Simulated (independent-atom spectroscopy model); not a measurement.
Calculated for a thin film: kinematic factor at the mean atomic weight, Rutherford cross section in the laboratory frame with L'Ecuyer screening, area = atoms × cross section. Energy loss, isotope splitting and nuclear resonances are left out, resolution is ideal, and atoms about as light as the ion give no peak. Conditions: 2.3 MeV ⁴He ions, scattering angle 165°.

Q: Every element of the compound shows at least one peak. Which elements are present, and in what ratio?

```tsv
energy (keV)	relative intensity
1758	51.4
1852	67.3
1927	100.0
```

In this model the signal per atom, relative to the largest, is 0.514 for the peak at 1758, 0.673 for the peak at 1852, 1.00 for the peak at 1927.

A: YNiGe. Assignments: 1758 Ni, 1852 Ge, 1927 Y. Intensity over signal per atom gives Ni 51.4/0.514 ≈ 100, Ge 67.3/0.673 ≈ 100, Y 100.0/1.00 ≈ 100, in the ratio 1 : 1 : 1.
